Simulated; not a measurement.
Polymorphs of NbN, each relaxed with the unnamed program at the PBEsol level (PAW):

A: P-6m2
a = b = 2.935 Å, c = 2.857 Å, α = β = 90.00°, γ = 120.00°

| atom | site | symmetry | x | y | z |
|---|---|---|---|---|---|
| Nb | 1f | -6m2 | 0.6667 | 0.3333 | 0.5000 |
| N | 1c | -6m2 | 0.3333 | 0.6667 | 0.0000 |

B: NiAs type (P6_3/mmc)
a = 2.959 Å, b = 2.959 Å, c = 5.507 Å, α = 90.00°, β = 90.00°, γ = 120.00°

```csv
atom,site,symmetry,x,y,z
Nb,2c,-6m2,0.3333,0.6667,0.2500
N,2a,-3m.,0.0000,0.0000,0.0000
```

Problem. Put the candidates in order of energy per atom at 0 K, lowest first, for PBEsol.

Solution. A (+0 meV/atom), B (+12 meV/atom)

Not the usual ambient phase: A; B. All cells were relaxed under the symmetry of their starts (and spin orders); stability against distortions was not tested throughout. Rows with no word on spin ran without spin polarisation. Spin–orbit coupling is left out wherever it is not named.

Energies hold the estimated change up to a 700 eV cutoff; steps of a few meV lie near the error of the meshes.

Potentials: the later of the program's two PAW sets.
